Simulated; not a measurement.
RbCl (CsCl type, space group No. 221) under volume change, PBE (plane waves, PAW), scaled uniformly.

```
V (Å³/atom)  E − E(relaxed) (meV/atom)  P (GPa)  gap on the k-mesh (eV)
-----------  -------------------------  -------  ----------------------
29.159                            16.1     1.96                    5.20
30.120                             6.7     1.19                    5.05
31.082                             ___      ___                     ___
32.043                             0.0     0.00                    4.77
33.004                             ___      ___                     ___
33.966                             5.3    -0.83                    4.54
34.927                            11.3    -1.15                    4.43
```

### Question
Complete the blanks.

### Answer

- 31.082, E − E(relaxed) (meV/atom): 1.6
- 31.082, P (GPa): 0.54
- 31.082, gap on the k-mesh (eV): 4.90
- 33.004, E − E(relaxed) (meV/atom): 1.4
- 33.004, P (GPa): -0.45
- 33.004, gap on the k-mesh (eV): 4.65

### Question
What does a third-order Birch–Murnaghan fit give for V₀, B₀ and B′?

### Answer
V₀ = 32.04 Å³/atom, B₀ = 16.5 GPa, B′ = 4.9.

### Question
How does the gap respond to pressure near equilibrium?

### Answer
dE_g/d ln V ≈ -4.2 eV, so dE_g/dP = −(dE_g/d ln V)/B₀ ≈ 260 meV/GPa (for the gap sampled on this mesh).

Space group Pm-3m (CsCl type). The first step of the workflow began from a Materials Project structure, measured or hypothetical; the Crystallography Open Database files this formula in space group No. 221, but the cells were not matched. It is not the phase usual at ambient conditions (space group No. 225). The cell was relaxed with PBE under the symmetry of its start; its stability against distortions is not shown here. Spin–orbit coupling is left out wherever it is not named.

Potentials: the later of the program's two PAW sets.
